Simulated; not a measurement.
PdCl2:
```xyz
6
Lattice="3.5461 0.0000 0.0000 0.0000 10.5083 0.0000 0.0000 0.0000 3.3466" Properties=species:S:1:pos:R:3 pbc="T T T"
Pd     0.0000     0.0000     1.6733
Pd     1.7730     5.2542     0.0000
Cl     2.2671     6.7175     1.6733
Cl     1.2790     3.7908     1.6733
Cl     3.0520     1.4634     0.0000
Cl     0.4941     9.0449     0.0000
```

Relaxed with LDA. Special points in fractions of this cell's reciprocal vectors: Γ (0.000, 0.000, 0.000); X (0.500, 0.000, 0.000); S (0.500, 0.500, 0.000); Y (0.000, 0.500, 0.000); Z (0.000, 0.000, 0.500); U (0.500, 0.000, 0.500); R (0.500, 0.500, 0.500); T (0.000, 0.500, 0.500).

**Question.** List the band energies nearest the valence-band maximum at these points for the unnamed program at the LDA with spin–orbit coupling level (PAW).

**Answer.** In eV from the valence-band maximum; about four levels below and three above (degenerate sets whole), none deeper than 8.9 eV; points with the same levels are listed once.

| k | below | above |
|---|---|---|
| Γ | -0.35 -0.35 0.00 0.00 | 1.14 1.14 1.76 1.76 |
| X | -0.18 -0.18 -0.18 -0.18 | 1.50 1.50 1.50 1.50 |
| S | -0.10 -0.10 -0.10 -0.10 | 1.50 1.50 1.50 1.50 |
| Y | -0.16 -0.16 -0.16 -0.16 | 1.45 1.45 1.45 1.45 |
| Z | -0.24 -0.24 -0.24 -0.24 | 1.44 1.44 1.44 1.44 |
| U | -0.14 -0.14 -0.11 -0.11 | 1.36 1.36 1.37 1.37 |
| R | -0.18 -0.18 -0.18 -0.18 | 1.29 1.29 1.29 1.29 |
| T | -0.25 -0.25 -0.24 -0.24 | 1.42 1.42 1.44 1.44 |

Space group Pnnm. The workflow started from a Materials Project entry (that database holds measured and hypothetical structures alike); the Crystallography Open Database files this formula in space group No. 58, but the cells were not matched. Its standing as an ambient phase is unchecked. The LDA relaxation kept the symmetry of its start; its stability against distortions is not shown here. The run is not spin-polarised. A crystal of weakly bound chains computed without a dispersion correction: the cell and the soft elastic constants depend strongly on that.

Potentials: the later of the program's two PAW sets.
